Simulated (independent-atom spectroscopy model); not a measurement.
Model calculation of the angle-resolved photoelectron peak ratio of a uniform film on a substrate, with effective attenuation lengths from TPP-2M inelastic mean free paths (nominal band gaps) corrected for elastic scattering by the single-scattering albedo, Dirac-Hartree-Slater cross sections, magic-angle geometry in the dipole approximation. Angles are from the surface normal. Film ZrO₂ (5.42 g/cm³) on SiO₂ (2.2 g/cm³), photon energy 9251.7 eV, peaks Zr 2s (film) and Si 1s (substrate).

Attenuation lengths: 8.71 nm for the film peak in the film, 9.49 nm for the substrate peak in the film and 15.2 nm in the substrate.

**Question.** The model is R = R∞·[1 − exp(−d/(L_f cos θ))]/exp(−d/(L_s cos θ)), with L_f and L_s the lengths of the film and substrate peaks in the film, and R∞ = 1.713 the ratio of the two bulk signals. How thick is the film?

```
emission angle (°)  film/substrate ratio
                 0                 0.876
                10                 0.892
                20                 0.944
                30                  1.04
                40                  1.21
                45                  1.34
                50                  1.52
                55                  1.77
```

**Answer.** d = 3.7 nm. At normal emission 1 − exp(−d/L_f) = 0.346 and exp(−d/L_s) = 0.677, which gives R ≈ 0.876.
